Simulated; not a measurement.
# Structure search for ZnCuO

These are results of an electronic-structure code, DFT PBE, scalar-relativistic, plane waves, PAW, not measurements. Settings: cutoff 420 eV, Γ-centred meshes spaced at most about 0.3 Å⁻¹, and about 0.25 Å⁻¹ or finer for metals (2π included), Gaussian smearing. No spin polarisation.

The zero of energy is the elements' standard structures at the same level (O₂ as a molecule); no fitted shifts are applied.

These are static total energies at zero pressure. Larger cells and other orderings weren't all tried, so the list isn't exhaustive. In P4/mmm at 13.1 Å³/atom, P4/mmm at 14.8 Å³/atom, P-6m2 an odd number of electrons in the primitive cell allows no gap without spin; a larger cell or a magnetic state could open one. No Hubbard U is applied to the 3d shell of Cu.

Invented guesses were relaxed alike, and ends that match in structure were merged. ΔE counts from the first row. Coordination counts O atoms around Cu and Zn (those within 1.25 times the shortest such distance or 1.15 times the sum of covalent radii; a plus sign parts nearer from farther groups; the shortest distance is added where it is long for a bond). The ends were matched against large subsets of the Crystallography Open Database and the Materials Project, so a missing match doesn't prove that a structure is unreported.

```csv
#,reached from,type and space group,atoms,Å³/atom,coordination,ΔE (meV/atom),gap on mesh (eV),in databases
1,HoBrO type (P4/nmm),P4/nmm (No. 129),6,13.1,"Zn 4, Cu 4+4 from 3.1 Å",0,0.00,no match
2,MgNiH type (P4/mmm),P4/mmm (No. 123),3,13.1,"Zn 2 from 2.4 Å, Cu 4",101,0.00,no match
3,"TbCoC type (Pmmm), changed on relaxing",P4/mmm (No. 123),3,14.8,"Zn 8 from 3.5 Å, Cu 4",148,0.00,no match
4,random cell,P6_3/mmc (No. 194),6,19.6,"Zn 2, Cu 6 from 3.1 Å",555,0.00,no match
5,LaCuGe type (P-6m2),P-6m2 (No. 187),3,12.1,"Zn 6 from 2.7 Å, Cu 6 from 2.7 Å",690,0.00,no match
```

The lowest: Space group P4/nmm (No. 129), tetragonal, a = 3.704 Å, c = 5.715 Å. Zn has 4 O at 2.01 Å, 1 Cu at 2.48 Å, 4 Zn at 3.06 Å and 5 Cu at 3.10–3.24 Å; Cu has 1 Zn at 2.48 Å, 4 Cu at 2.74 Å, 4 O at 3.07 Å and 5 Zn at 3.10–3.24 Å; around O lie 4 Zn at 2.01 Å, 4 O at 2.62 Å and 4 Cu at 3.07 Å. Its energy over the elements is −0.31 eV/atom. It lies below the elements, which doesn't yet make it stable against other compounds or structures. An observed structure of this formula, if there is one, may be missing.

```
Zn Cu O
1.0
     3.70386    0.00000    0.00000
     0.00000    3.70386    0.00000
     0.00000    0.00000    5.71488
Zn Cu O
2 2 2
Direct
  0.50000 0.00000 0.13832
  0.00000 0.50000 0.86168
  0.50000 0.00000 0.57142
  0.00000 0.50000 0.42858
  0.50000 0.50000 0.00000
  0.00000 0.00000 0.00000
```

The second: Space group P4/mmm (No. 123), tetragonal, a = 2.841 Å, c = 4.856 Å. Zn is surrounded by 2 O at 2.43 Å, 4 Zn at 2.84 Å and 8 Cu at 3.15 Å; Cu is surrounded by 4 O at 2.01 Å, 4 Cu at 2.84 Å and 8 Zn at 3.15 Å; O has 4 Cu at 2.01 Å and 2 Zn at 2.43 Å. Counting O atoms around Cu and Zn, the first has Zn 4, Cu 4+4 from 3.1 Å and the second has Zn 2 from 2.4 Å, Cu 4. Cells relaxed within their symmetry can be saddle points. Some structure types and database cells were kept out of the candidates from the start, so a known form may be missing.
